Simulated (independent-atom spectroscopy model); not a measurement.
Pr₂Ge₅Rh₃: ion backscattering

Material: Pr₂Ge₅Rh₃, density 8.549 g/cm³ (from a DFT-relaxed cell). Simulated ion backscattering from a thin film (Rutherford cross sections with L'Ecuyer screening, mean atomic weights, no energy loss or resonances); ideal resolution, and atoms about as light as the ion give no peak.

Input settings:

```yaml
task: "rbs"
elements: ["Pr", "Ge", "Rh"]
counts: [2, 5, 3]
density: 8.549   # g/cm^3
ion: "Li"
ion_energy: 3.0   # MeV
scattering_angle: 170   # deg
```

Conditions: 3 MeV ⁷Li ions, scattering angle 170°.

```csv
energy (keV),assignment,relative intensity,kinematic factor,cross section (b/sr)
2042,Ge,73.0,0.6807,1.32
2288,Rh,87.2,0.7626,2.62
2462,Pr,100.0,0.8205,4.50
```

Task: How do the shares of the listed intensity compare with the atomic fractions?

Result: Pr: 38.4 % of the intensity, 20.0 % of the atoms; Rh: 33.5 % of the intensity, 30.0 % of the atoms; Ge: 28.1 % of the intensity, 50.0 % of the atoms. The Rutherford cross section grows roughly as Z².
